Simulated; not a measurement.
According to DFT-PBE with PAW potentials, NiTe₂ in the CdI2 type structure (P-3m1) relaxes to a = 3.885 Å, c = 5.355 Å. Ni has 6 nearest neighbours from 2.60 Å (octahedral); Te has 3 nearest neighbours from 2.60 Å (trigonal pyramidal). Against the elements it lies at -0.22 eV/atom, with no fitted shifts.

Electronic character: metallic (no gap).

The workflow started from a Materials Project entry (that database holds measured and hypothetical structures alike); the Crystallography Open Database files this formula in space group No. 164, but the cells were not matched. Its standing as an ambient phase is unchecked. Symmetry was held in the PBE relaxation; its stability against distortions is not shown here. No spin polarisation was allowed. A crystal of weakly bound layers computed without a dispersion correction: the cell and the soft elastic constants depend strongly on that. The references are the lowest solids computed at this level, not always the standard phases. Spin–orbit coupling is left out wherever it is not named.

Potentials: the later of the program's two PAW sets.
